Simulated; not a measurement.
Cs2PtC2:
```yaml
crystal:
  lattice:
    - [5.75794, 0.00000, 0.00000]
    - [-2.87897, 4.98652, 0.00000]
    - [0.00000, 0.00000, 5.23906]
  atoms:
    - { symbol: C, position: [0.00000, 0.00000, 0.37823] }
    - { symbol: C, position: [0.00000, 0.00000, 0.62177] }
    - { symbol: Cs, position: [0.33333, 0.66667, 0.27161] }
    - { symbol: Cs, position: [0.66667, 0.33333, 0.72839] }
    - { symbol: Pt, position: [0.00000, 0.00000, 0.00000] }
```

Relaxed with PBE. Special points in fractions of this cell's reciprocal vectors: Γ (0.000, 0.000, 0.000); M (0.500, 0.000, 0.000); K (0.333, 0.333, 0.000); A (0.000, 0.000, 0.500); L (0.500, 0.000, 0.500); H (0.333, 0.333, 0.500).

List the band energies nearest the valence-band maximum at these points for plane-wave PAW PBE.

In eV from the valence-band maximum; about four levels below and three above (degenerate sets whole), none deeper than 8.9 eV; points with the same levels are listed once.

```json
[
 {"k": "Γ", "below": "-2.52 -2.52 -2.06 -1.43 -1.43", "above": "2.26 2.83 3.72 3.72"},
 {"k": "M", "below": "-2.43 -1.61 -1.53 -1.47", "above": "1.86 2.35 3.00"},
 {"k": "K", "below": "-2.43 -2.43 -1.60 -1.54 -1.54", "above": "2.09 2.09 3.76"},
 {"k": "A", "below": "-1.44 -1.44 -0.06 -0.06", "above": "1.22 1.22 3.51"},
 {"k": "L", "below": "-1.50 -1.49 -0.04 0.00", "above": "1.28 2.02 3.92"},
 {"k": "H", "below": "-1.49 -1.49 -0.07 -0.07", "above": "1.61 1.61 4.02 4.02"}
]
```

Space group P-3m1. The workflow started from an entry of the Crystallography Open Database (COD). Its standing as an ambient phase is unchecked. The cell was relaxed with PBE under the symmetry of its start; its stability against distortions is not shown here. No spin polarisation was allowed. Spin–orbit coupling is left out wherever it is not named.

Potentials: the later of the program's two PAW sets.
